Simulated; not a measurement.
In r²SCAN in a plane-wave PAW code, AlN in the rock salt structure (Fm-3m) relaxes to a = 4.038 Å. Al has 6 nearest neighbours from 2.02 Å (octahedral); N has 6 nearest neighbours from 2.02 Å (octahedral). Against the elements it lies at -140 kJ/mol-atom, with no fitted shifts.

It is gapped at this level: 5.52 eV (indirect). The valence maximum lies at Γ and the conduction minimum at X (3 equivalent valleys). HSE06 on the same cell gives 6.08 eV. The electron mass is 0.34, 0.34, 0.57 mₑ (principal values).

An equation-of-state fit gives a bulk modulus of 276 GPa. The relaxed-ion elastic constants in GPa are C11 = 467, C12 = 181, C44 = 339. The elastic constants imply a Debye temperature near 1230 K. Bader charges are Al +2.54, N -2.54 e.

This is a known high-pressure phase of the composition, computed here at zero pressure and temperature. The r²SCAN relaxation kept the symmetry of its start; its stability against distortions is not shown here. The volume moved by -17 % from the start of the relaxation. The references are the lowest solids computed at this level, not always the standard phases (solids in place of the gases).

Potentials: the later of the program's two PAW sets.
